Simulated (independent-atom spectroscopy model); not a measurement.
# Microprobe k-ratios of In₂Bi

Material: In₂Bi, density 8.577 g/cm³ (from a cell in the Crystallography Open Database). k-ratios are calculated against notional pure-element standards by Monte Carlo with 8000 tracks; absorption is included, secondary fluorescence is not, and H to Be give no line.

Input settings:

```yaml
task: "epma"
elements: ["In", "Bi"]
counts: [2, 1]
density: 8.577   # g/cm^3
beam_energy: 20.0   # keV
take_off_angle: 40   # deg
```

Beam 20 keV at normal incidence, take-off angle 40°.

| line | mass share (%) | k-ratio | k / mass fraction | escaping fraction | mean depth (nm) |
| --- | --- | --- | --- | --- | --- |
| In Lα | 52.4 | 0.428 | 0.82 | 0.65 | 320 |
| Bi Mα | 47.6 | 0.443 | 0.93 | 0.69 | 330 |

Run: 0.85 s of CPU time on 1 thread of Intel(R) Xeon(R) Processor @ 2.60GHz (shared host), peak memory 0.87 GiB. The time includes the standards where they had not yet been cached.
